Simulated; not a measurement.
A starting guess for WC:

```yaml
crystal:
  lattice:
    - [4.11020, 0.00000, 0.00000]
    - [-2.05510, 3.55954, 0.00000]
    - [0.00000, 0.00000, 5.72862]
  atoms:
    - { symbol: W, position: [0.00000, 0.00000, 0.00000] }
    - { symbol: W, position: [0.00000, 0.00000, 0.50000] }
    - { symbol: C, position: [0.33333, 0.66667, 0.25000] }
    - { symbol: C, position: [0.66667, 0.33333, 0.75000] }
```

### Question
What pressure does PBE (plane waves, PAW) find here?

### Answer
-46.4 GPa.

### Question
Cell and atoms are relaxed under the start's symmetry. What changes?

### Answer
The volume shrinks by 49.4 % and the energy changes by -3232 meV/atom; space group P6_3/mmc. Structure at the end of this first relaxation, on a coarse k-mesh:
```yaml
crystal:
  lattice:
    - [2.91502, 0.00000, 0.00000]
    - [-1.45751, 2.52448, 0.00000]
    - [0.00000, 0.00000, 5.76046]
  atoms:
    - { symbol: W, position: [0.00000, 0.00000, 0.00000] }
    - { symbol: W, position: [0.00000, 0.00000, 0.50000] }
    - { symbol: C, position: [0.33333, 0.66667, 0.25000] }
    - { symbol: C, position: [0.66667, 0.33333, 0.75000] }
```

A made-up cell: these elements were put on the sites of a structure type; neither database checked (COD, Materials Project) lists it. It is not the phase usual at ambient conditions (space group No. 187). Symmetry was held in the PBE relaxation; its stability against distortions is not shown here. The run is not spin-polarised. Spin–orbit coupling is left out wherever it is not named.

Potentials: the later of the program's two PAW sets.
